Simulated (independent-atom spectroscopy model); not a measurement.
# X-ray reflectivity of Pd / WO₃ / AlAs / GaN / GaAs

Model calculation of the specular X-ray reflectivity by Parratt recursion with Névot-Croce roughness and Henke factors; no beam divergence or background; θ is the grazing angle of incidence, not 2θ. Photon energy 10000 eV; layers from the top.

```csv
layer,density (g/cm³),thickness (nm),roughness of its top (nm)
Pd,11.83,6,0.15
WO₃,6.48,3.85,0.73
AlAs,3.21,10,0.18
GaN,5.93,9.64,0.58
GaAs,5.32,substrate,0.96
```

```
θ (°)  log₁₀ R
 0.08    -0.01
 0.11    -0.02
 0.14    -0.02
 0.17    -0.03
  0.2    -0.04
 0.23    -0.06
 0.26    -0.09
 0.29    -0.11
 0.32    -0.19
 0.35    -0.35
 0.38    -0.47
 0.41    -0.57
 0.44    -0.72
 0.47    -0.92
  0.5    -1.18
 0.53    -1.48
 0.56    -1.61
 0.59    -1.63
 0.62    -1.78
 0.65    -2.10
 0.68    -2.51
 0.71    -2.64
 0.74    -2.61
 0.77    -2.63
  0.8    -2.67
 0.83    -2.66
 0.86    -2.55
 0.89    -2.41
 0.92    -2.34
 0.95    -2.39
 0.98    -2.53
 1.01    -2.71
 1.04    -2.85
 1.07    -2.94
  1.1    -3.06
 1.13    -3.25
 1.16    -3.47
 1.19    -3.57
 1.22    -3.45
 1.25    -3.30
 1.28    -3.24
 1.31    -3.29
 1.34    -3.40
 1.37    -3.50
  1.4    -3.55
 1.43    -3.58
 1.46    -3.64
 1.49    -3.72
 1.52    -3.77
 1.55    -3.75
```

The reflectivity stays below one half from 0.35° on. Away from its ends the grid shows 4 minima deeper than 0.02 in log₁₀ R, and log₁₀ R is -3.8 at 1.55°.
